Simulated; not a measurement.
**Al4Cu and its competing phases**

These are results of DFT PBE, scalar-relativistic, plane waves, PAW, not measurements. Settings: cutoff 420 eV, Γ-centred meshes spaced at most about 0.3 Å⁻¹, and about 0.25 Å⁻¹ or finer for metals (2π included), Gaussian smearing. No spin polarisation.

Formation energies are uncorrected and refer to the elements' standard structures at the same level.

These are static total energies at zero pressure.

The competitors are the elements and 6 reference phases of this chemical system (from databases or known types: Al2Cu, Al3Cu, Al3Cu2, Al4Cu9, AlCu, AlCu3), relaxed at the same level; other known phases may be missing.

The candidate was reached from: random cell.

```cif
data_structure
_symmetry_space_group_name_H-M 'F-43m'
_symmetry_Int_Tables_number 216
_cell_length_a 7.4114
_cell_length_b 7.4114
_cell_length_c 7.4114
_cell_angle_alpha 90.000
_cell_angle_beta 90.000
_cell_angle_gamma 90.000
_cell_volume 407.09
loop_
_atom_site_label
_atom_site_type_symbol
_atom_site_symmetry_multiplicity
_atom_site_Wyckoff_symbol
_atom_site_fract_x
_atom_site_fract_y
_atom_site_fract_z
_atom_site_occupancy
Al1 Al 16 e 0.62532 0.12532 0.87468 1
Cu1 Cu 4 d 0.25000 0.25000 0.75000 1
```

Q: Is it stable, and against what?

A: Not stable. Its formation energy is 0.443 eV/atom. The lowest competing mixture at this composition is this:

```
phase      space group             source  share of atoms  ΔE_f (eV/atom)
   Al                -            element          0.4000           0.000
Al2Cu  Fm-3m (No. 225)  Materials Project          0.6000          -0.185
```

The mixture lies at -0.111 eV/atom, and the candidate lies 0.55 eV/atom above it. The candidate matches no cell in the subsets of the Crystallography Open Database and the Materials Project at hand. The margin is far too high for a likely synthesis.
